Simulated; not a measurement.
BaTiNOF:
```cif
data_BaFNOTi
_chemical_formula_sum 'Ba1 Ti1 N1 F1 O1'
_space_group_name_H-M_alt 'P 1'
_space_group_IT_number 1
_cell_length_a 3.97670
_cell_length_b 4.02342
_cell_length_c 4.11244
_cell_angle_alpha 90.000
_cell_angle_beta 90.000
_cell_angle_gamma 90.000
loop_
_space_group_symop_operation_xyz
  'x, y, z'
loop_
_atom_site_label
_atom_site_type_symbol
_atom_site_fract_x
_atom_site_fract_y
_atom_site_fract_z
_atom_site_occupancy
Ba1 Ba 0.50000 0.50000 0.50000 1
Ti1 Ti 0.00000 0.00000 0.00000 1
N1 N 0.50000 0.00000 0.00000 1
F1 F 0.00000 0.00000 0.50000 1
O1 O 0.00000 0.50000 0.00000 1
```

Relaxed with PBEsol.

**Question.** Decompose the optical modes at the zone centre into irreducible representations, and say which are infrared and Raman allowed.

**Answer.** Point group mmm: Γ_opt = 4B1u + 4B2u + 4B3u. Infrared: B1u, B2u, B3u. Raman: none.

**Question.** Assign frequencies (DFPT, PBEsol (plane waves, PAW); without the LO–TO term).

**Answer.** B3u 453i, B2u 292i, B1u 286i, B1u 77, B2u 163, B3u 164, B2u 222, B1u 224, B3u 256, B3u 431, B1u 435, B2u 460 cm⁻¹. These are for a 7×7×7 k-mesh. The soft modes are not converged in the mesh: on 6×6×6 the four lowest optical modes are 462i, 325i, 316i and 70 cm⁻¹.

Subscripts of B labels follow the axes of the standard setting.

Space group Pmmm. The start of the workflow was typed in or built on a structure type; neither database checked (COD, Materials Project) lists it. Its standing as an ambient phase is unchecked. Symmetry was held in the PBEsol relaxation. At this level the phase is dynamically unstable (imaginary phonons). The workflow began spin-polarised and lost its moments. Scalar-relativistic: spin–orbit coupling is off unless named, which matters more the heavier the elements.

Potentials: the earlier of the program's two PAW sets. The files were generated under PBE; for other functionals the program regenerates the frozen cores, and for LDA and PBEsol the local potential too.
